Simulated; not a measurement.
CeO$_{2}$:
```xyz
3
Lattice="0.0000 2.6990 2.6990 2.6990 0.0000 2.6990 2.6990 2.6990 0.0000" Properties=species:S:1:pos:R:3 pbc="T T T"
Ce     0.0000     0.0000     0.0000
O      1.3495     1.3495     1.3495
O      4.0485     4.0485     4.0485
```

Relaxed with PBEsol. Special points in fractions of this cell's reciprocal vectors: Γ (0.000, 0.000, 0.000); X (0.500, 0.000, 0.500); U (0.625, 0.250, 0.625); K (0.375, 0.375, 0.750); L (0.500, 0.500, 0.500); W (0.500, 0.250, 0.750).

List the band energies nearest the valence-band maximum at these points for PBEsol (plane waves, PAW).

In eV from the valence-band maximum; about four levels below and three above (degenerate sets whole), none deeper than 8.9 eV; points with the same levels are listed once.

```
k                                below           above
-  -----------------------------------  --------------
Γ  -3.99 -3.99 -3.99 -0.65 -0.65 -0.65  2.32 2.32 2.32
X        -1.22 -1.22 -0.85 -0.85 -0.66  2.01 2.14 2.14
U              -1.49 -1.33 -0.80 -0.34  2.07 2.18 2.19
L              -1.31 -1.26 -0.83 -0.83  1.98 2.18 2.18
W              -1.10 -1.10 -0.77 -0.72  2.06 2.19 2.19
```

Space group Fm-3m (fluorite). The cell was relaxed with PBEsol under the symmetry of its start; phonons on a q-mesh show no instability. The run is not spin-polarised. The 4f shell is in the valence. No Hubbard U is applied. Spin–orbit coupling is left out wherever it is not named.

Potentials: the later of the program's two PAW sets.
